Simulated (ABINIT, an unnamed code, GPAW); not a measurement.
**Ti2O: 3 runs at one level of theory**

```
Ti O
1.0
     2.91940    0.00000    0.00000
    -1.45970    2.52827    0.00000
     0.00000    0.00000    4.71300
Ti O
2 1
Cartesian
  0.0328 1.6730 3.4365
  1.4610 0.8678 1.3371
  0.0205 0.0285 0.0058
```

Atoms were shifted at random by some hundredths of an Å from the given cell, which wasn't relaxed again for these runs.

Alike in all runs: task single point; functional PBEsol; k mesh 10 × 10 × 6; occupations fermi-dirac, width 0.05 eV; no spin polarisation; no spin-orbit coupling. A missing gap at this level doesn't show that the real crystal is a metal. Pressure is positive in compression and, in plane waves, holds the error of the finite cutoff, which the unnamed code's Pulay term estimates and takes out.

| program and potentials | plane-wave cutoff (eV) | notes | band gap (eV) | pressure (GPa) | largest force (eV/Å) | energy over the undisturbed cell (meV/atom) |
| --- | --- | --- | --- | --- | --- | --- |
| unnamed code, unnamed-code PAW | 420 | potentials made for PBE, which the unnamed code adapts in part; Pulay term of +0.37 GPa included | no gap | 4.55 | 1.335 | -2.58 |
| GPAW, PAW data sets generated for this functional | 800 | - | no gap | 5.39 | 1.281 | -2.22 |
| ABINIT, PseudoDojo NC SR PBEsol v0.4.1 standard | 1143 | - | no gap | 4.35 | 1.353 | - |

Force on atom 2 (Ti), eV/Å:

| program and potentials | x | y | z |
| --- | --- | --- | --- |
| unnamed code, unnamed-code PAW | 0.104 | -0.003 | -1.331 |
| GPAW, PAW data sets generated for this functional | 0.106 | -0.003 | -1.277 |
| ABINIT, PseudoDojo NC SR PBEsol v0.4.1 standard | 0.104 | -0.003 | -1.349 |

None finds a gap. The pressure spans 4.35 (ABINIT, PseudoDojo NC SR PBEsol v0.4.1 standard) to 5.39 GPa (GPAW, PAW data sets generated for this functional).

Differences between rows come from potentials, basis sets and numerical settings, since the functional is the same but for its coding. Runs on potential files found faulty are left out.

Wall-clock times with 3 atoms in the input: PBEsol single point in the unnamed code, 14 s on one thread of Intel Xeon at 2.3 GHz. Each time covers all that its run computed. The hosts were shared with other jobs. The unnamed code was a development build.
